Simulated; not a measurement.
**PaSi2 (MoSi2-type structure)**

Method: PBE+U (U_eff = 3 eV on Pa 5f), scalar-relativistic; collinear spin; PAW, 420 eV, Γ-centred 8×8×8 mesh, 0.05 eV Gaussian smearing; PAW files: the program's generated set soft_2.

```
CELL_PARAMETERS angstrom
-1.72018 1.72018 5.01885
1.72018 -1.72018 5.01885
1.72018 1.72018 -5.01885
ATOMIC_POSITIONS crystal
Pa 0.00000 0.00000 0.00000
Si 0.29944 0.29944 0.00000
Si 0.70056 0.70056 0.00000
```

The start was a prototype's sites filled with these elements, not a measured cell.

Starting moments (μB, in the order of the atoms): -0.95, 0.0, 0.0.

Two runs on this cell, alike but for how the open shells were started and searched, both converged. The ends of their outputs, energies left out:

Run A:

```
Magnetization: -0.9818 μB (10.0091 up, 10.9909 down)
Absolute magnetization: 1.0342 μB (∫|ρ↑−ρ↓|, with the PAW one-centre terms)
Per-site moments (μB) at R_I (Å): [(-0.84984, 1.23985), (0.00144, 1.08380), (0.00144, 1.08380)]
Entropy (-TS):   -0.002442 eV (-0.814 meV/atom)
Fermi energy:    13.372462 eV
--- Stress (GPa, compression-positive) ---
       -0.686664       0.000000       0.000000
        0.000000      -0.686664       0.000000
        0.000000       0.000000       0.443115
  P = ⅓ Tr σ = -0.3101 GPa (-3.101 kbar)
--- Löwdin populations: 3 sites ---
  site symbol       q [e]    m [muB]
     0     Pa     13.2803    -0.9974
     1     Si      3.8045     0.0101
     2     Si      3.8045     0.0101
--- Occupation matrices: 1 shell (run DFT+U table (all-electron-ortho-atomic); ε = 9.56e-4) ---
  Pa0 f_5F up     Tr n = 0.2450  λ = 0.024 0.024 0.026 0.033 0.033 0.041 0.064  [2× x(x2-3y2) 0.38 (T2u 0.84) Eu(1.00) | z(x2-y2) 1.00 (T2u 1.00) B2u(1.00) | 2× xz2 0.38 (T1u 0.84) Eu(1.00) | xyz 1.00 (A2u 1.00) B1u(1.00) | z3 1.00 (T1u 1.00) A2u(1.00)]
  Pa0 f_5F dn     Tr n = 1.1532  λ = 0.027 0.027 0.031 0.037 0.037 0.096 0.898  [2× x(x2-3y2) 0.38 (T2u 0.85) Eu(1.00) | z(x2-y2) 1.00 (T2u 1.00) B2u(1.00) | 2× xz2 0.38 (T1u 0.85) Eu(1.00) | z3 1.00 (T1u 1.00) A2u(1.00) | xyz 1.00 (A2u 1.00) B1u(1.00)]
```

Run B:

```
Magnetization: -0.8141 μB (10.0929 up, 10.9071 down)
Absolute magnetization: 0.8845 μB (∫|ρ↑−ρ↓|, with the PAW one-centre terms)
Per-site moments (μB) at R_I (Å): [(-0.73280, 1.23985), (0.00575, 1.08380), (0.00575, 1.08380)]
Entropy (-TS):   -0.002600 eV (-0.867 meV/atom)
Fermi energy:    13.392801 eV
--- Stress (GPa, compression-positive) ---
       -1.679100       0.000000       0.000000
        0.000000      -1.679100       0.000000
        0.000000       0.000000      -2.492391
  P = ⅓ Tr σ = -1.9502 GPa (-19.502 kbar)
--- Löwdin populations: 3 sites ---
  site symbol       q [e]    m [muB]
     0     Pa     13.2830    -0.8497
     1     Si      3.8044     0.0180
     2     Si      3.8044     0.0180
--- Occupation matrices: 1 shell (run DFT+U table (all-electron-ortho-atomic); ε = 1.79e-3) ---
  Pa0 f_5F up     Tr n = 0.2816  λ = 0.029 0.029 0.031 0.035 0.035 0.056 0.068  [2× x(x2-3y2) 0.27 (T2u 0.98) Eu(1.00) | z(x2-y2) 1.00 (T2u 1.00) B2u(1.00) | 2× xz2 0.27 (T1u 0.98) Eu(1.00) | z3 1.00 (T1u 1.00) A2u(1.00) | xyz 1.00 (A2u 1.00) B1u(1.00)]
  Pa0 f_5F dn     Tr n = 1.0933  λ = 0.032 0.032 0.042 0.042 0.054 0.094 0.798  [2× x(x2-3y2) 0.26 (T2u 0.98) Eu(1.00) | 2× xz2 0.26 (T1u 0.98) Eu(1.00) | z(x2-y2) 1.00 (T2u 1.00) B2u(1.00) | xyz 1.00 (A2u 1.00) B1u(1.00) | z3 1.00 (T1u 1.00) A2u(1.00)]
```

Which run ended in a state above the other, and by how much?

Run B, by 28 meV/atom. The Hubbard penalty (U/2) Σ λ(1 − λ), summed over the shells' natural occupations, is 1.06 eV in it and 0.85 eV in the other, beside a total difference of 0.08 eV a cell: the penalty alone would part them further, and bonding wins part of it back. In the program's symmetry labels (of the site's group or the nearest higher one, in the neighbours' frame), the partly filled channel of Pa holds 0.9 in T1u in the higher state and 0.9 in A2u in the lower.

How was each started, and what does that suggest?

The higher one: from atoms, symmetry kept, no search for lower states. The lower one: carried from the relaxation. That state was reached by 1 of 2 converged starts: carried from the relaxation. Convergence alone doesn't show that the lowest state was found, so several starts are run and the lowest energy is kept.

λ are the eigenvalues of the shell's occupation matrix; the brackets give the leading real orbital and the representation of each set, with weights.

No spin–orbit coupling, a notable omission for heavy elements. Site moments are of spin, integrated over atomic spheres. A U this large suits insulating oxides and halides; in metallic or weakly ionic compounds it tends to overlocalise the f shell and to swell the cell, often by several per cent. Moments, order and f weight that it makes in a metal aren't predictions. The k-mesh is coarse, so small energy differences aren't converged.

The cell was relaxed in the lower state; the higher one stands under stress here and would win part of the difference back by relaxing.

Timing: 3 of the runs behind this (inputs of 3 atoms) took 15 s to 2 min of wall time each, on 2 threads (processor not recorded). The program was a development build.
